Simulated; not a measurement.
Polymorphs of BaTiO₃, each relaxed with plane-wave PAW PBE:

A: R3m
a = 5.726 Å, b = 5.726 Å, c = 7.069 Å, α = 90.00°, β = 90.00°, γ = 120.00°

```json
[
 {"atom": "Ba", "site": "3a", "symmetry": "3m", "x": "0.0000", "y": "0.0000", "z": "0.9956"},
 {"atom": "Ti", "site": "3a", "symmetry": "3m", "x": "0.0000", "y": "0.0000", "z": "0.4814"},
 {"atom": "O", "site": "9b", "symmetry": ".m", "x": "0.0071", "y": "0.5035", "z": "0.0157"}
]
```

B: cubic perovskite (Pm-3m)
a = b = c = 4.0193 Å, α = β = γ = 90.00°

```csv
atom,site,symmetry,x,y,z
Ba,1b,m-3m,0.5000,0.5000,0.5000
Ti,1a,m-3m,0.0000,0.0000,0.0000
O,3d,4/mm.m,0.0000,0.0000,0.5000
```

**Question.** Order them by energy per atom at 0 K (lowest first) at the level PBE.

**Answer.** A (+0 meV/atom), B (+13 meV/atom)

**Question.** Give each one's gap.

**Answer.** A 2.62 eV; B 1.78 eV.

Not the usual ambient phase: A; B. Unstable at this level: B. All cells were relaxed under the symmetry of their starts (and spin orders); stability against distortions was not tested throughout. Rows with no word on spin ran without spin polarisation. Spin–orbit coupling is left out wherever it is not named.

Energies hold the estimated change up to a 700 eV cutoff; steps of a few meV lie near the error of the meshes.

Potentials: the later of the program's two PAW sets.
